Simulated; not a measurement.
All numbers below come from DFT PBE, scalar-relativistic, plane waves, PAW. Settings: cutoff 420 eV, Γ-centred meshes spaced at most about 0.3 Å⁻¹, and about 0.25 Å⁻¹ or finer for metals (2π included), Gaussian smearing. No spin polarisation in the final relaxations.

These are static total energies at zero pressure. Lower structures may exist.

**Question.** Order these relaxed structures of Sn₂Ir by energy, lowest first, with the energy over the lowest of them.
A.

```
CELL_PARAMETERS angstrom
0.00000 3.21796 3.21796
3.21796 0.00000 3.21796
3.21796 3.21796 0.00000
ATOMIC_POSITIONS crystal
Sn 0.25000 0.25000 0.25000
Sn 0.75000 0.75000 0.75000
Ir 0.00000 0.00000 0.00000
```

B.

```
CELL_PARAMETERS angstrom
0.00000 5.74449 5.74449
5.74449 0.00000 5.74449
5.74449 5.74449 0.00000
ATOMIC_POSITIONS crystal
Sn 0.62500 0.62500 0.62500
Sn 0.62500 0.62500 0.12500
Sn 0.62500 0.12500 0.62500
Sn 0.12500 0.62500 0.62500
Ir 0.75000 0.75000 0.75000
Ir 0.50000 0.50000 0.50000
```

C.

```
CELL_PARAMETERS angstrom
4.45637 0.00000 0.00000
0.00000 4.45637 0.00000
0.00000 0.00000 3.44926
ATOMIC_POSITIONS crystal
Sn 0.00000 0.50000 0.00000
Sn 0.50000 0.00000 0.00000
Ir 0.00000 0.00000 0.50000
```

**Answer.** A (0 meV/atom), C (394 meV/atom), B (690 meV/atom). Forms: A fluorite type, Fm-3m; C P4/mmm; B beta-cristobalite type, Fd-3m. Counting all near atoms (those within 1.25 times the shortest distance at each site; a plus sign parts nearer from farther groups): A has Sn 4+6, Ir 8; C has Sn 4+6, Ir 8+2; B has Sn 2, Ir 4.

These runs have no spin–orbit coupling, which can matter for Ir. The Fm-3m cell at 22.2 Å³/atom was relaxed from a cell as deposited in COD. With atoms moved at random, Fm-3m came back. Other cells relaxed within their symmetry can be saddle points. Some structure types and database cells were kept out of the candidates from the start, so a known form may be missing.

Cost: 3 of the runs behind this (PBE cell relaxation; inputs of 3 to 6 atoms) needed 7.9 to 54 s of wall time each, on one thread of Intel Xeon 6975P-C (Granite Rapids). Launch command: `dft run input.yaml --threads 1 --pin off --max-ram 2560MiB --backend cpu --events-out ev --progress --plain --runs-dir out`. The hosts were shared, so the times are rough. The program was a development build.
